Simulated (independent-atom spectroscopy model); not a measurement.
# TbNdNi₂Ge₄: electron backscattering and penetration

Material: TbNdNi₂Ge₄, density 8.033 g/cm³ (from a DFT-relaxed cell). Monte Carlo simulation with 6000 electron tracks, free-atom Dirac elastic cross sections and the Joy-Luo stopping power; no straggling, secondaries or channelling.

Beam tilt 60° from the normal.

| beam (keV) | backscatter coefficient | mean exit energy / beam energy | depth holding 99 % of tracks (nm) | median deposition depth (nm) | radius holding 90 % of exits (nm) |
| --- | --- | --- | --- | --- | --- |
| 3 | 0.54 | 0.75 | 56 | 13 | 33 |
| 7 | 0.53 | 0.78 | 200 | 50 | 120 |
| 15 | 0.56 | 0.80 | 670 | 180 | 400 |

Run: 0.69 s of CPU time on 1 thread of Intel(R) Xeon(R) Processor @ 2.60GHz (shared host), peak memory 0.87 GiB.
